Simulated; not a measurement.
AlP:
```
AlP
1.0
    3.82094     0.00000     0.00000
   -1.91047     3.30903     0.00000
    0.00000     0.00000     8.63262
Al P
3 3
Cartesian
  1.91047   0.00000   4.31631
 -0.95523   1.65452   1.43877
  0.95523   1.65452   7.19385
  1.91047   0.00000   0.00000
 -0.95523   1.65452   5.75508
  0.95523   1.65452   2.87754
```

This is the PBEsol-relaxed structure.

### Question
All from PBEsol (plane waves, PAW), unless another level is named. Estimate the electronic dielectric constant ε∞ (DFPT).

### Answer
12.6 (xx = yy), 14.0 (zz).

### Question
Give the static dielectric constant ε0 (ions relaxed, cell fixed).

### Answer
21.8 (xx = yy), 18.0 (zz).

### Question
Predict the Born charges (a third of the trace).

### Answer
Al +2.70, P -2.70 e.

Space group P6_222. The start of the workflow was typed in or built on a structure type; neither database checked (COD, Materials Project) lists it. It is not the phase usual at ambient conditions (space group No. 216). The cell was relaxed with PBEsol under the symmetry of its start; of distortions, only those at the zone centre were tested.

Potentials: the earlier of the program's two PAW sets. The files were generated under PBE; for other functionals the program regenerates the frozen cores, and for LDA and PBEsol the local potential too.
